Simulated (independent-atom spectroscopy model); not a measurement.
Calculated: specular X-ray reflectivity by Parratt recursion with Névot-Croce roughness and Henke factors; no beam divergence or background; θ is the grazing angle of incidence, not 2θ. Photon energy 8047.8 eV (λ = 1.5406 Å).

Question: A film of C lies on Si (density 2.33 g/cm³, roughness 0.49 nm). What thickness, density and surface roughness give this curve?

(θ (°), log₁₀ R): (0.070, 0.00), (0.090, 0.00), (0.110, 0.00), (0.130, 0.00), (0.150, 0.00), (0.170, 0.00), (0.190, 0.00), (0.210, -0.01), (0.230, -0.45), (0.250, -1.31), (0.270, -1.25), (0.290, -1.39), (0.310, -1.84), (0.330, -1.87), (0.350, -1.85), (0.370, -2.11), (0.390, -2.40), (0.410, -2.33), (0.430, -2.33), (0.450, -2.57), (0.470, -2.83), (0.490, -2.76), (0.510, -2.73), (0.530, -2.91), (0.550, -3.19), (0.570, -3.18), (0.590, -3.09), (0.610, -3.20), (0.630, -3.48), (0.650, -3.58), (0.670, -3.45), (0.690, -3.47), (0.710, -3.70), (0.730, -3.94), (0.750, -3.83), (0.770, -3.75), (0.790, -3.90), (0.810, -4.21), (0.830, -4.25), (0.850, -4.08), (0.870, -4.10), (0.890, -4.37), (0.910, -4.63), (0.930, -4.46), (0.950, -4.36), (0.970, -4.51), (0.990, -4.88), (1.010, -4.92), (1.030, -4.68), (1.050, -4.69), (1.070, -4.98), (1.090, -5.34), (1.110, -5.10), (1.130, -4.94), (1.150, -5.07), (1.170, -5.52), (1.190, -5.64), (1.210, -5.29), (1.230, -5.24), (1.250, -5.54)

Answer: The curve was made with thickness 47.6 nm, density 2.1 g/cm³ and roughness 0.98 nm. In a fit the fringe spacing fixes the thickness, the fringe contrast the density (the film is lighter than the substrate, whose critical angle can dominate), and the decay at high angle the roughness. Three successive clear minima on this grid, from 1.01° to 1.19°, give λ/(2Δsin θ) ≈ 49 nm without a refraction correction.
